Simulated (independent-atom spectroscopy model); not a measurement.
## X-ray reflectivity of NbN / In / W / SiO₂ / MgO

Simulated: specular X-ray reflectivity by Parratt recursion with Névot-Croce roughness and Henke factors; no beam divergence or background; θ is the grazing angle of incidence, not 2θ. Photon energy 8047.8 eV; layers from the top.

```
layer  density (g/cm³)  thickness (nm)  roughness of its top (nm)
  NbN             8.17            1.84                       0.61
   In             6.41            10.2                       0.61
    W            17.22            12.2                       0.79
 SiO₂             2.14            19.4                       0.97
  MgO             3.58       substrate                       0.93
```

| θ (°) | log₁₀ R |
| --- | --- |
| 0.07 | -0.01 |
| 0.09 | -0.02 |
| 0.11 | -0.02 |
| 0.13 | -0.02 |
| 0.15 | -0.03 |
| 0.17 | -0.03 |
| 0.19 | -0.04 |
| 0.21 | -0.05 |
| 0.23 | -0.05 |
| 0.25 | -0.06 |
| 0.27 | -0.08 |
| 0.29 | -0.09 |
| 0.31 | -0.11 |
| 0.33 | -0.14 |
| 0.35 | -0.19 |
| 0.37 | -0.28 |
| 0.39 | -0.44 |
| 0.41 | -0.75 |
| 0.43 | -0.99 |
| 0.45 | -0.68 |
| 0.47 | -0.45 |
| 0.49 | -0.37 |
| 0.51 | -0.38 |
| 0.53 | -0.46 |
| 0.55 | -0.65 |
| 0.57 | -1.01 |
| 0.59 | -1.75 |
| 0.61 | -4.58 |
| 0.63 | -2.39 |
| 0.65 | -2.48 |
| 0.67 | -3.38 |
| 0.69 | -2.49 |
| 0.71 | -1.91 |
| 0.73 | -1.64 |
| 0.75 | -1.50 |
| 0.77 | -1.47 |
| 0.79 | -1.54 |
| 0.81 | -1.73 |
| 0.83 | -2.06 |
| 0.85 | -2.51 |

The reflectivity stays below one half from 0.39° on. Away from its ends the grid shows 3 minima deeper than 0.02 in log₁₀ R, and log₁₀ R is -2.5 at 0.85°.
